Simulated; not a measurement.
Input:

Input:
```yaml
crystal:
  lattice:
    - [0.0, 3.756735051, 3.756735051]
    - [3.756735051, 0.0, 3.756735051]
    - [3.756735051, 3.756735051, 0.0]
  atoms:
    - { symbol: C, position: [0.0705367825, 0.7883896525, 0.0705367825] }
    - { symbol: C, position: [0.4616103475, 0.1794632175, 0.1794632175] }
    - { symbol: C, position: [0.0705367825, 0.0705367825, 0.7883896525] }
    - { symbol: C, position: [0.1794632175, 0.4616103475, 0.1794632175] }
    - { symbol: C, position: [0.0705367825, 0.0705367825, 0.0705367825] }
    - { symbol: C, position: [0.1794632175, 0.1794632175, 0.1794632175] }
    - { symbol: C, position: [0.7883896525, 0.0705367825, 0.0705367825] }
    - { symbol: C, position: [0.1794632175, 0.1794632175, 0.4616103475] }
kpoints:
  mp_grid: { grid: [7, 7, 7] }
basis: { xc_grid: 2 }
hamiltonian:
  xc: pbe
  pseudopotentials: { kind: paw }
scf:
  occupations: { method: gaussian, width: 0.01 }
relax:
  f_tol: 0.01
  max_steps: 60
  cell: { stress_tol: 0.015 }
output: { eigenvalues: true }
```

Output (shortened):

```
Pseudopotential: C, paw, valence charge 4
Functional definition: PBE
Crystal: 8 atoms, lattice volume = 106.038 Å³
Basis set: ecut = 420 eV, 2085 PW (Γ), exchange–correlation on 72×72×72 points (8 copies of the dense FFT grid, shifted against one another)
Bands: 24, of which v1, the nominal top of the filled ones, is band 16 counted from 1 (15 counted from 0)
Symmetry: 48 space group operations
Space group: Fd-3m (ITA 227), of the structure as read, at distance tolerance 4.7e-5 Å
k-points: 20 of 343
SCF iter   1: F=—  HF=-1997.054888 eV  |F-HF|=—  |Δ(HF+E_count)|=         —  Δρ=1.44e-2  dr2=1.66e-1  ethr=1.77e-3  ⟨swp⟩=7.1  Hψ=2583  notcnv=0
preconditioner: auto → none
SCF iter   2: F=—  HF=-1997.076181 eV  |F-HF|=—  |Δ(HF+E_count)|=   2.13e-2  Δρ=6.31e-3  dr2=3.17e-2  ethr=5.19e-4  ⟨swp⟩=2.0  Hψ=739  notcnv=0  defer=61
SCF iter   3: F=—  HF=-1997.095270 eV  |F-HF|=—  |Δ(HF+E_count)|=   1.91e-2  Δρ=4.67e-4  dr2=1.67e-4  ethr=9.92e-5  ⟨swp⟩=3.0  Hψ=888  notcnv=0  defer=61
SCF iter   4: F=—  HF=-1997.095294 eV  |F-HF|=—  |Δ(HF+E_count)|=   2.46e-5  Δρ=1.39e-4  dr2=1.20e-5  ethr=5.23e-7  ⟨swp⟩=2.2  Hψ=791  notcnv=0  defer=61
SCF iter   5: F=—  HF=-1997.095283 eV  |F-HF|=—  |Δ(HF+E_count)|=   1.10e-5  Δρ=1.74e-5  dr2=2.50e-7  ethr=3.76e-8  ⟨swp⟩=2.0  Hψ=798  notcnv=0  defer=61
SCF iter   6: F=-1997.095283 eV  HF=-1997.095283 eV  |F-HF|=2.48e-9  |Δ(HF+E_count)|=   3.03e-8  Δρ=2.99e-6  dr2=4.29e-9  ethr=3.13e-10  ⟨swp⟩=11.5  Hψ=2575  notcnv=0
SCF 1 converged in 6 iterations: F = -1997.095283 eV  dr2 = 4.29e-9
relax step   1: F+E_penalty+E_count = -1997.09528349 eV  Δ(F+E_penalty+E_count) = +0.000e0 eV  max|allowed force component| = 2.975e-3 eV/Å  Δτ_max = 0.0000 Å  P = -0.020 GPa  Ω = 106.038 Å³  (6 SCF iters, dr2 threshold 1.00e-7 eV, accepted)
Crystal: 8 atoms, lattice volume = 106.028 Å³
iter 1 solved again at ethr=1.52e-9 eV; its pass at ethr=3.10e-3 eV (dr2=4.88e-7 eV) is discarded
SCF iter   1: F=—  HF=-1997.095319 eV  |F-HF|=—  |Δ(HF+E_count)|=         —  Δρ=2.10e-5  dr2=4.39e-7  ethr=1.52e-9  ⟨swp⟩=2.0  Hψ=2414  notcnv=0
preconditioner: auto → none
SCF iter   2: F=—  HF=-1997.095309 eV  |F-HF|=—  |Δ(HF+E_count)|=   1.06e-5  Δρ=6.69e-6  dr2=3.34e-8  ethr=1.37e-9  ⟨swp⟩=3.0  Hψ=781  notcnv=0
SCF iter   3: F=-1997.095309 eV  HF=-1997.095309 eV  |F-HF|=1.63e-10  |Δ(HF+E_count)|=   1.12e-8  Δρ=1.04e-6  dr2=5.68e-10  ethr=3.11e-12  ⟨swp⟩=3.9  Hψ=2037  notcnv=0
SCF 2 converged in 3 iterations: F = -1997.095309 eV  dr2 = 5.68e-10
relax step   2: F+E_penalty+E_count = -1997.09530859 eV  Δ(F+E_penalty+E_count) = -2.510e-5 eV  max|allowed force component| = 1.264e-3 eV/Å  Δτ_max = 0.0000 Å  P = -0.007 GPa  Ω = 106.028 Å³  energy of the carried Pulay correction = +2.351e-5 eV  (3 SCF …
Crystal: 8 atoms, lattice volume = 106.028 Å³
iter 1 solved again at ethr=2.37e-7 eV; its pass at ethr=3.10e-3 eV (dr2=7.57e-5 eV) is discarded
SCF iter   1: F=—  HF=-1997.095141 eV  |F-HF|=—  |Δ(HF+E_count)|=         —  Δρ=3.95e-6  dr2=3.35e-9  ethr=2.37e-7  ⟨swp⟩=3.4  Hψ=4049  notcnv=0
preconditioner: auto → none
SCF iter   2: F=—  HF=-1997.095129 eV  |F-HF|=—  |Δ(HF+E_count)|=   1.18e-5  Δρ=1.95e-6  dr2=1.04e-9  ethr=1.05e-11  ⟨swp⟩=4.0  Hψ=1215  notcnv=0
SCF iter   3: F=—  HF=-1997.095129 eV  |F-HF|=—  |Δ(HF+E_count)|=  8.66e-10  Δρ=9.23e-7  dr2=1.53e-10  ethr=3.25e-12  ⟨swp⟩=2.9  Hψ=843  notcnv=0
SCF iter   4: F=-1997.095129 eV  HF=-1997.095129 eV  |F-HF|=3.41e-12  |Δ(HF+E_count)|=  3.62e-10  Δρ=1.06e-7  dr2=2.83e-12  ethr=1.00e-12  ⟨swp⟩=5.2  Hψ=2382  notcnv=0
SCF 3 converged in 4 iterations: F = -1997.095129 eV  dr2 = 2.83e-12
relax step   3: F+E_penalty+E_count = -1997.09512903 eV  Δ(F+E_penalty+E_count) = +1.796e-4 eV  max|allowed force component| = 1.246e-3 eV/Å  Δτ_max = 0.0000 Å  P = -0.007 GPa  Ω = 106.028 Å³  stress off target by 7.17e-3 GPa  SCF on the basis re-selected at …
basis re-selected at this cell: Δ(F+E_penalty+E_count) = +1.796e-4 eV, ΔP =  0.000 GPa vs the last step
the relaxation is at rest under the 48 symmetry operations that the run kept from its start: a minimum is not shown …
SCF converged after 4 iterations
Stability not checked: this state was not tested for a lower state beside it, because too few of the mixer's solves of this state at the end of the SCF gave a …
Free energy (F): -1997.095129 eV
Harris-Foulkes:  -1997.095129 eV  (|F-HF|=3.41e-12)
Internal energy: -1997.095129 eV  (E = F + TS)
E sigma→0 (E₀):  -1997.095129 eV
Fermi energy:    5.465817 eV
--- Per-component energies (eV) ---
  E_band       = -191.985093
  E_kinetic    = 733.582698
  E_local      = -2117.116540  (includes V_loc(G=0)·N_el)
  E_nonlocal   = 213.067661
  E_hartree    = 753.316286
  E_xc         = -382.347629
  E_vxc        = -473.380793  (∫ρ·V_xc dr)
  E_paw        = -794.927876  (= ΣΔE_a)
  E_vpaw       = -54.770748  (= ΣTr[D̂ρ^β])
  E_aug_tail   = 0.000078  (compensation charges beyond the density's cutoff)
  E_ewald      = -402.669807
  E_smearing   =  0.000000  (= −TS)
  E_closure    = 0.000000  (closes the sum)
  Σ components = -1997.095129   (vs F -1997.095129, Δ=0.00e0)
  [band-id]    e_kinetic+e_local+e_nonlocal+2·e_hartree+e_vxc+e_vpaw+e_augmentation_tail = -191.985073   (vs E_band -191.985093, Δ=2.02e-5)
--- Forces (eV/Å), atoms counted from 1 ---
  atom   1  C     -0.00124621     0.00124621    -0.00124621
  atom   2  C     -0.00124621     0.00124621     0.00124621
  atom   3  C     -0.00124621    -0.00124621     0.00124621
  atom   4  C      0.00124621    -0.00124621     0.00124621
  atom   5  C      0.00124621     0.00124621     0.00124621
  atom   6  C     -0.00124621    -0.00124621    -0.00124621
  atom   7  C      0.00124621    -0.00124621    -0.00124621
  atom   8  C      0.00124621     0.00124621    -0.00124621
  max |Σ_I F_I| component: 9.04e-17 eV/Å
--- Stress (GPa, compression-positive) ---
       -0.007174       0.000000       0.000000
        0.000000      -0.007174       0.000000
        0.000000       0.000000      -0.007174
  P = ⅓ Tr σ = -0.0072 GPa (-0.072 kbar)
--- Band table (eV; the first three rows and the last of 20) ---
  k-point 0: bands = ["-18.5293", "-17.6382", "-10.0800", "-10.0800", "-10.0800", "-8.4263", "-6.2324", "-6.2324", "-6.2324", "-1.5384", "-1.5384", "-1.5384", "-1.3871", "-1.3871", "4.3255", "4.3255", "6.6062", "6.6062", "6.6062", "6.8071", "9.2040", …
  k-point 1: bands = ["-18.4992", "-17.6742", "-10.1050", "-10.1050", "-10.0723", "-8.5406", "-6.1253", "-6.1253", "-5.9651", "-1.9793", "-1.9793", "-1.7802", "-0.9888", "-0.9888", "3.8369", "3.8369", "6.6119", "6.8176", "7.1363", "7.1363", "9.3359", …
  k-point 2: bands = ["-18.4201", "-17.7667", "-10.1587", "-10.1587", "-10.0571", "-8.7433", "-5.8653", "-5.8653", "-5.3226", "-2.4608", "-2.4608", "-2.4113", "-0.6194", "-0.6194", "3.0876", "3.0876", "6.6248", "6.9830", "7.8724", "7.8724", "9.1749", …
  k-point 19: bands = ["-18.1653", "-18.0428", "-10.3682", "-10.3138", "-9.5757", "-9.3023", "-4.9500", "-4.8147", "-4.1074", "-3.9256", "-3.6990", "-3.3995", "0.3328", "0.7999", "0.9689", "1.6003", "7.6422", "7.9879", "8.4507", "8.8372", "9.5620", "9.6010", …
--- Relaxed structure (2 steps of the walk, 2 accepted, 1 SCFs on fresh bases) ---
  F+E_penalty+E_count = -1997.09512903 eV   max|allowed force component| = 1.246e-3 eV/Å   (the final SCF, on the basis selected at the relaxed cell)
  cell:  # Å, volume = 106.0280 Å³
    - [0.0, 3.756616609860132, 3.756616609860132]
    - [3.756616609860132, 0.0, 3.756616609860132]
    - [3.756616609860132, 3.756616609860132, 0.0]
  atoms:
    - { symbol: C, position: [0.07053877647058593, 0.7883836705882422, 0.07053877647058593] }
    - { symbol: C, position: [0.4616163294117577, 0.17946122352941407, 0.17946122352941407] }
    - { symbol: C, position: [0.07053877647058591, 0.07053877647058591, 0.7883836705882422] }
    - { symbol: C, position: [0.17946122352941407, 0.4616163294117577, 0.17946122352941407] }
    - { symbol: C, position: [0.07053877647058591, 0.07053877647058591, 0.07053877647058591] }
    - { symbol: C, position: [0.17946122352941407, 0.17946122352941407, 0.17946122352941407] }
    - { symbol: C, position: [0.7883836705882422, 0.07053877647058593, 0.07053877647058593] }
    - { symbol: C, position: [0.17946122352941407, 0.17946122352941407, 0.4616163294117577] }
```

Cost: very roughly 5 core-seconds on shared cores.

The start of the workflow was typed in or built on a structure type. Its sites differ from those of the usual phase in this space group: another stacking or structure type. Symmetry was held in the PBE relaxation; whether a distortion lowers the energy is not shown.

Potentials: the later of the program's two PAW sets.

The program is a plane-wave DFT code.
